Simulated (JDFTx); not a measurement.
An input for a modified build of JDFTx (Ba(100), linear PCM (GLSSA13), water, 0.5 M NaCl; bohr, hartree) and the course of its log:

```
lattice \
  9.6032773621 -0.0086855403 0.0000000000 \
  0.0000000000 9.6032734504 0.0000000000 \
  0.0000000000 0.0000000000 44.5975365412
coords-type Lattice
ion Ba 0.2500000000 0.7500000000 -0.1629883646 0
ion Ba 0.7500000000 0.2500000000 -0.0533242580 0
ion Ba 0.2500000000 0.7500000000 0.0533242580 0
ion Ba 0.7500000000 0.2500000000 0.1629883646 0
ion-species pseudo/ba_pbe_v1.upf
elec-cutoff 20 100
elec-ex-corr gga-PBE
coulomb-interaction Slab 001
coulomb-truncation-embed 0 0 0
kpoint-folding 4 4 1
elec-smearing Fermi 0.01
elec-n-bands 30
electronic-scf nIterations 100 energyDiffThreshold 1e-08
fluid LinearPCM
pcm-variant GLSSA13
fluid-solvent H2O
fluid-cation Na+ 0.5
fluid-anion Cl- 0.5
fluid-minimize nIterations 400 knormThreshold 1e-12
wavefunction read vac.wfns
elec-initial-eigenvals vac.eigenvals
dump-name f0.$VAR
dump End State Ecomponents EigStats BandEigs Forces ElecDensity IonicPositions Fillings Kpoints Dtot FluidDebug BoundCharge FluidDensity
```

```
[one cycle in 5 is shown, and the last three; fluid-solver lines are left out]
	FillingsUpdate:  mu: -0.073292059  nElectrons: 40.000000
SCF: Cycle:  0   F: -102.732452891396719   dF: -4.246e-03   |Residual|: 1.358e-02   |deigs|: 1.018e-03
	FillingsUpdate:  mu: -0.048585929  nElectrons: 40.000000
SCF: Cycle:  5   F: -102.734302400314789   dF: +1.068e-04   |Residual|: 8.089e-03   |deigs|: 2.002e-04
	FillingsUpdate:  mu: -0.051224541  nElectrons: 40.000000
SCF: Cycle: 10   F: -102.738449271665459   dF: -2.392e-04   |Residual|: 5.371e-03   |deigs|: 6.285e-04
	FillingsUpdate:  mu: -0.057265021  nElectrons: 40.000000
SCF: Cycle: 15   F: -102.739378483437363   dF: +1.422e-04   |Residual|: 9.348e-03   |deigs|: 1.283e-03
	FillingsUpdate:  mu: -0.059310523  nElectrons: 40.000000
SCF: Cycle: 20   F: -102.741015838196731   dF: -4.556e-04   |Residual|: 2.642e-03   |deigs|: 9.053e-04
	FillingsUpdate:  mu: -0.051639555  nElectrons: 40.000000
SCF: Cycle: 25   F: -102.738887617435466   dF: +3.539e-04   |Residual|: 3.887e-03   |deigs|: 1.139e-03
	FillingsUpdate:  mu: -0.054483881  nElectrons: 40.000000
SCF: Cycle: 30   F: -102.740252350904370   dF: -7.649e-04   |Residual|: 2.589e-03   |deigs|: 1.900e-03
	FillingsUpdate:  mu: -0.055416642  nElectrons: 40.000000
SCF: Cycle: 35   F: -102.740802253884027   dF: +6.299e-04   |Residual|: 2.864e-03   |deigs|: 1.937e-03
	FillingsUpdate:  mu: -0.061196542  nElectrons: 40.000000
SCF: Cycle: 40   F: -102.739622815727614   dF: -4.445e-04   |Residual|: 6.015e-03   |deigs|: 9.170e-03
	FillingsUpdate:  mu: -0.063904239  nElectrons: 40.000000
SCF: Cycle: 45   F: -102.734922132346853   dF: +6.197e-03   |Residual|: 9.668e-03   |deigs|: 1.865e-03
	FillingsUpdate:  mu: -0.053163598  nElectrons: 40.000000
SCF: Cycle: 50   F: -102.739605767494965   dF: +2.420e-03   |Residual|: 4.568e-03   |deigs|: 1.319e-02
	FillingsUpdate:  mu: -0.062940422  nElectrons: 40.000000
SCF: Cycle: 55   F: -102.736166770720814   dF: -1.208e-03   |Residual|: 9.182e-03   |deigs|: 2.234e-04
	FillingsUpdate:  mu: -0.060858233  nElectrons: 40.000000
SCF: Cycle: 60   F: -102.739800751365948   dF: +5.327e-04   |Residual|: 8.807e-03   |deigs|: 3.025e-04
	FillingsUpdate:  mu: -0.066203328  nElectrons: 40.000000
SCF: Cycle: 65   F: -102.741356863177472   dF: -4.116e-04   |Residual|: 4.966e-03   |deigs|: 6.259e-04
	FillingsUpdate:  mu: -0.064428117  nElectrons: 40.000000
SCF: Cycle: 70   F: -102.743555354245089   dF: -2.521e-03   |Residual|: 3.480e-03   |deigs|: 7.043e-03
	FillingsUpdate:  mu: -0.064750406  nElectrons: 40.000000
SCF: Cycle: 75   F: -102.741504397635950   dF: +7.193e-04   |Residual|: 5.844e-03   |deigs|: 3.653e-04
	FillingsUpdate:  mu: -0.063342579  nElectrons: 40.000000
SCF: Cycle: 80   F: -102.743343487695483   dF: +1.120e-03   |Residual|: 5.483e-03   |deigs|: 2.549e-03
	FillingsUpdate:  mu: -0.064657839  nElectrons: 40.000000
SCF: Cycle: 85   F: -102.743514377833847   dF: -2.652e-04   |Residual|: 2.445e-03   |deigs|: 8.502e-04
	FillingsUpdate:  mu: -0.062429310  nElectrons: 40.000000
SCF: Cycle: 90   F: -102.740659418326601   dF: +8.745e-04   |Residual|: 5.042e-03   |deigs|: 6.481e-04
	FillingsUpdate:  mu: -0.065462973  nElectrons: 40.000000
SCF: Cycle: 95   F: -102.744005034750401   dF: +7.211e-04   |Residual|: 3.019e-03   |deigs|: 1.511e-03
	FillingsUpdate:  mu: -0.064809582  nElectrons: 40.000000
SCF: Cycle: 97   F: -102.743519015719443   dF: +6.494e-04   |Residual|: 2.676e-03   |deigs|: 1.465e-03
	FillingsUpdate:  mu: -0.064790076  nElectrons: 40.000000
SCF: Cycle: 98   F: -102.743538015190765   dF: -1.900e-05   |Residual|: 2.639e-03   |deigs|: 3.196e-05
	FillingsUpdate:  mu: -0.066219541  nElectrons: 40.000000
SCF: Cycle: 99   F: -102.744534454362309   dF: -9.964e-04   |Residual|: 2.968e-03   |deigs|: 1.816e-03
SCF: None of the convergence criteria satisfied after 100 iterations.
IonicMinimize: Iter:   0  F: -102.744534454362309  |grad|_K:  0.000e+00
IonicMinimize: Converged (|grad|_K<1.000000e-04).
```

This run gave no converged result. The electronic loop ended without meeting its threshold, so the last energy, levels and forces aren't results.
